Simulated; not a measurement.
Input file for the program:

Input:
```yaml
crystal:
  lattice:
    - [4.1390192134, 0.0, 0.0]
    - [0.0, 4.1390192134, 0.0]
    - [0.0, 0.0, 4.1390192134]
  atoms:
    - { symbol: Cs, position: [0.0, 0.0, 0.0] }
    - { symbol: Br, position: [0.5, 0.5, 0.5] }
kpoints:
  mp_grid: { grid: [7, 7, 7] }
basis: { xc_grid: 2 }
hamiltonian:
  xc: lda
  pseudopotentials: { kind: paw }
scf:
  occupations: { method: gaussian, width: 0.01 }
relax:
  f_tol: 0.002
  max_steps: 60
  cell: { stress_tol: 0.004 }
output: { eigenvalues: true }
```

Output (shortened):

```
Pseudopotential: Cs, paw, valence charge 9
Pseudopotential: Br, paw, valence charge 7
Functional definition: SPW92
Crystal: 2 atoms, lattice volume = 70.908 Å³
Basis set: ecut = 420 eV, 1357 PW (Γ), exchange–correlation on 60×60×60 points (8 copies of the dense FFT grid, shifted against one another)
Bands: 12, of which v1, the nominal top of the filled ones, is band 8 counted from 1 (7 counted from 0)
Symmetry: 48 space group operations
Space group: Pm-3m (ITA 221), of the structure as read, at distance tolerance 4.1e-5 Å
k-points: 20 of 343
SCF iter   1: F=—  HF=-8202.385135 eV  |F-HF|=—  |Δ(HF+E_count)|=         —  Δρ=3.88e-3  dr2=7.51e-3  ethr=1.77e-3  ⟨swp⟩=7.7  Hψ=1730  notcnv=0
preconditioner: auto → none
SCF iter   2: F=—  HF=-8202.383563 eV  |F-HF|=—  |Δ(HF+E_count)|=   1.57e-3  Δρ=1.94e-3  dr2=1.46e-3  ethr=4.69e-5  ⟨swp⟩=2.1  Hψ=642  notcnv=0
SCF iter   3: F=—  HF=-8202.383447 eV  |F-HF|=—  |Δ(HF+E_count)|=   1.16e-4  Δρ=3.13e-4  dr2=1.02e-4  ethr=9.13e-6  ⟨swp⟩=1.9  Hψ=282  notcnv=0
SCF iter   4: F=—  HF=-8202.383422 eV  |F-HF|=—  |Δ(HF+E_count)|=   2.44e-5  Δρ=4.12e-5  dr2=7.35e-7  ethr=6.34e-7  ⟨swp⟩=2.5  Hψ=365  notcnv=0
SCF iter   5: F=—  HF=-8202.383425 eV  |F-HF|=—  |Δ(HF+E_count)|=   2.72e-6  Δρ=1.04e-5  dr2=3.95e-8  ethr=4.59e-9  ⟨swp⟩=2.5  Hψ=414  notcnv=0
SCF iter   6: F=-8202.383425 eV  HF=-8202.383425 eV  |F-HF|=3.75e-9  |Δ(HF+E_count)|=   2.14e-9  Δρ=2.27e-6  dr2=4.52e-9  ethr=2.47e-10  ⟨swp⟩=3.2  Hψ=1026  notcnv=0
SCF 1 converged in 6 iterations: F = -8202.383425 eV  dr2 = 4.52e-9
relax step   1: F+E_penalty+E_count = -8202.38342486 eV  Δ(F+E_penalty+E_count) = +0.000e0 eV  max|allowed force component| = 0.0 eV/Å  Δτ_max = 0.0000 Å  P = +0.010 GPa  Ω = 70.908 Å³  (6 SCF iters, dr2 threshold 1.00e-7 eV, accepted)
Crystal: 2 atoms, lattice volume = 70.925 Å³
iter 1 solved again at ethr=1.16e-10 eV; its pass at ethr=3.10e-3 eV (dr2=1.86e-8 eV) is discarded
SCF iter   1: F=—  HF=-8202.383424 eV  |F-HF|=—  |Δ(HF+E_count)|=         —  Δρ=3.48e-6  dr2=1.33e-8  ethr=1.16e-10  ⟨swp⟩=3.0  Hψ=1989  notcnv=0
preconditioner: auto → none
SCF iter   2: F=—  HF=-8202.383424 eV  |F-HF|=—  |Δ(HF+E_count)|=   5.64e-9  Δρ=1.87e-6  dr2=2.03e-9  ethr=8.30e-11  ⟨swp⟩=2.5  Hψ=349  notcnv=0
SCF iter   3: F=-8202.383424 eV  HF=-8202.383424 eV  |F-HF|=1.36e-10  |Δ(HF+E_count)|=  7.13e-10  Δρ=3.86e-7  dr2=1.99e-10  ethr=1.42e-12  ⟨swp⟩=3.1  Hψ=1022  notcnv=0
SCF 2 converged in 3 iterations: F = -8202.383424 eV  dr2 = 1.99e-10
relax step   2: F+E_penalty+E_count = -8202.38342426 eV  Δ(F+E_penalty+E_count) = +5.951e-7 eV  max|allowed force component| = 0.0 eV/Å  Δτ_max = 0.0000 Å  P = +0.004 GPa  Ω = 70.925 Å³  energy of the carried Pulay correction = -1.338e-6 eV  (3 SCF iters, dr2 …
Crystal: 2 atoms, lattice volume = 70.939 Å³
iter 1 solved again at ethr=1.24e-10 eV; its pass at ethr=3.10e-3 eV (dr2=1.98e-8 eV) is discarded
SCF iter   1: F=—  HF=-8202.383423 eV  |F-HF|=—  |Δ(HF+E_count)|=         —  Δρ=3.06e-6  dr2=1.81e-8  ethr=1.24e-10  ⟨swp⟩=3.1  Hψ=1982  notcnv=0
preconditioner: auto → none
SCF iter   2: F=—  HF=-8202.383423 eV  |F-HF|=—  |Δ(HF+E_count)|=   7.39e-9  Δρ=1.75e-6  dr2=1.73e-9  ethr=1.13e-10  ⟨swp⟩=2.2  Hψ=319  notcnv=0
SCF iter   3: F=—  HF=-8202.383423 eV  |F-HF|=—  |Δ(HF+E_count)|=  4.60e-10  Δρ=6.34e-7  dr2=2.55e-10  ethr=1.08e-11  ⟨swp⟩=2.1  Hψ=328  notcnv=0
SCF iter   4: F=-8202.383423 eV  HF=-8202.383423 eV  |F-HF|=3.64e-12  |Δ(HF+E_count)|=  7.82e-11  Δρ=4.87e-8  dr2=9.25e-13  ethr=1.00e-12  ⟨swp⟩=5.0  Hψ=911  notcnv=0
SCF 3 converged in 4 iterations: F = -8202.383423 eV  dr2 = 9.25e-13
relax step   3: F+E_penalty+E_count = -8202.38342336 eV  Δ(F+E_penalty+E_count) = +9.049e-7 eV  max|allowed force component| = 0.0 eV/Å  Δτ_max = 0.0000 Å  P = +0.000 GPa  Ω = 70.939 Å³  energy of the carried Pulay correction = -2.437e-6 eV  (4 SCF iters, dr2 …
Crystal: 2 atoms, lattice volume = 70.939 Å³
iter 1 solved again at ethr=5.27e-7 eV; its pass at ethr=3.10e-3 eV (dr2=8.44e-5 eV) is discarded
SCF iter   1: F=—  HF=-8202.383421 eV  |F-HF|=—  |Δ(HF+E_count)|=         —  Δρ=7.54e-7  dr2=2.03e-10  ethr=5.27e-7  ⟨swp⟩=3.3  Hψ=2472  notcnv=0
preconditioner: auto → none
SCF iter   2: F=—  HF=-8202.383426 eV  |F-HF|=—  |Δ(HF+E_count)|=   4.43e-6  Δρ=4.48e-7  dr2=1.25e-10  ethr=1.27e-12  ⟨swp⟩=5.2  Hψ=796  notcnv=0
SCF iter   3: F=—  HF=-8202.383426 eV  |F-HF|=—  |Δ(HF+E_count)|=  2.91e-11  Δρ=2.96e-7  dr2=3.49e-11  ethr=7.82e-13 (applied; sched 1.00e-12)  ⟨swp⟩=1.6  Hψ=309  notcnv=0
SCF iter   4: F=—  HF=-8202.383426 eV  |F-HF|=—  |Δ(HF+E_count)|=  5.46e-12  Δρ=1.27e-7  dr2=6.07e-12  ethr=2.18e-13 (applied; sched 1.00e-12)  ⟨swp⟩=1.8  Hψ=322  notcnv=0
SCF iter   5: F=—  HF=-8202.383426 eV  |F-HF|=—  |Δ(HF+E_count)|=    0.00e0  Δρ=3.00e-8  dr2=4.24e-13  ethr=3.80e-14 (applied; sched 1.00e-12)  ⟨swp⟩=2.1  Hψ=348  notcnv=0
SCF iter   6: F=—  HF=-8202.383426 eV  |F-HF|=—  |Δ(HF+E_count)|=    0.00e0  Δρ=2.10e-8  dr2=1.99e-13  ethr=1.00e-12  ⟨swp⟩=4.0  Hψ=789  notcnv=0
SCF iter   7: F=-8202.383426 eV  HF=-8202.383426 eV  |F-HF|=1.82e-12  |Δ(HF+E_count)|=  1.82e-12  Δρ=1.10e-8  dr2=5.33e-14  ethr=1.00e-12  ⟨swp⟩=4.0  Hψ=716  notcnv=0
SCF 4 converged in 7 iterations: F = -8202.383426 eV  dr2 = 5.33e-14
relax step   4: F+E_penalty+E_count = -8202.38342591 eV  Δ(F+E_penalty+E_count) = -2.551e-6 eV  max|allowed force component| = 0.0 eV/Å  Δτ_max = 0.0000 Å  P = +0.000 GPa  Ω = 70.939 Å³  stress off target by 6.17e-5 GPa  SCF on the basis re-selected at this …
basis re-selected at this cell: Δ(F+E_penalty+E_count) = -2.551e-6 eV, ΔP =  0.000 GPa vs the last step
the relaxation is at rest under the 48 symmetry operations that the run kept from its start: a minimum is not shown …
SCF converged after 7 iterations
Stability not checked: this state was not tested for a lower state beside it, because too few of the mixer's solves of this state at the end of the SCF gave a …
Free energy (F): -8202.383426 eV
Harris-Foulkes:  -8202.383426 eV  (|F-HF|=1.82e-12)
Internal energy: -8202.383426 eV  (E = F + TS)
E sigma→0 (E₀):  -8202.383426 eV
Fermi energy:    6.036401 eV
--- Per-component energies (eV) ---
  E_band       = -46.624866
  E_kinetic    = 278.449495
  E_local      = -377.721664  (includes V_loc(G=0)·N_el)
  E_nonlocal   = 104.420705
  E_hartree    = 108.652888
  E_xc         = -435.815069
  E_vxc        = -233.771258  (∫ρ·V_xc dr)
  E_paw        = -7063.589689  (= ΣΔE_a)
  E_vpaw       = -35.307924  (= ΣTr[D̂ρ^β])
  E_aug_tail   = -0.000001  (compensation charges beyond the density's cutoff)
  E_ewald      = -817.257159
  E_core_change = 0.477068  (= ΣΔE_core)
  E_smearing   =  0.000000  (= −TS)
  E_closure    = 0.000000  (closes the sum)
  Σ components = -8202.383426   (vs F -8202.383426, Δ=0.00e0)
  [band-id]    e_kinetic+e_local+e_nonlocal+2·e_hartree+e_vxc+e_vpaw+e_augmentation_tail = -46.624869   (vs E_band -46.624866, Δ=-3.28e-6)
--- Forces (eV/Å), atoms counted from 1 ---
  atom   1  Cs     0.00000000     0.00000000     0.00000000
  atom   2  Br     0.00000000     0.00000000     0.00000000
  max |Σ_I F_I| component: 0.0 eV/Å
--- Stress (GPa, compression-positive) ---
        0.000062       0.000000       0.000000
        0.000000       0.000062       0.000000
        0.000000       0.000000       0.000062
  P = ⅓ Tr σ = 0.0001 GPa (0.001 kbar)
--- Band table (eV; the first three rows and the last of 20) ---
  k-point 0: bands = ["-15.9285", "-8.8349", "-2.4005", "-2.4005", "-2.4005", "3.7722", "3.7722", "3.7722", "8.3006", "8.3006", "8.3235", "13.1510"]
  k-point 1: bands = ["-15.9123", "-8.8439", "-2.5053", "-2.3700", "-2.3700", "3.3640", "3.7129", "3.7129", "8.4448", "8.8311", "8.9139", "12.9855"]
  k-point 2: bands = ["-15.8753", "-8.8670", "-2.7142", "-2.2995", "-2.2995", "2.6458", "3.5751", "3.5751", "8.8512", "10.1219", "10.1990", "12.8363"]
  k-point 19: bands = ["-15.7126", "-8.6220", "-2.9549", "-2.9269", "-2.9269", "2.3294", "2.3294", "2.4658", "11.5611", "12.1880", "12.1880", "13.0675"]
--- Relaxed structure (3 steps of the walk, 3 accepted, 1 SCFs on fresh bases) ---
  F+E_penalty+E_count = -8202.38342591 eV   max|allowed force component| = 0.0 eV/Å   (the final SCF, on the basis selected at the relaxed cell)
  cell:  # Å, volume = 70.9390 Å³
    - [4.139631476680493, 0.0, 0.0]
    - [0.0, 4.139631476680493, 0.0]
    - [0.0, 0.0, 4.139631476680493]
  atoms:
    - { symbol: Cs, position: [0.0, 0.0, 0.0] }
    - { symbol: Br, position: [0.5, 0.5, 0.5] }
```

Cost: very roughly 2.3 core-seconds on shared cores.

The LDA relaxation kept the symmetry of its start. Spin–orbit coupling is left out wherever it is not named.

Potentials: the later of the program's two PAW sets.

The program is a plane-wave DFT code.
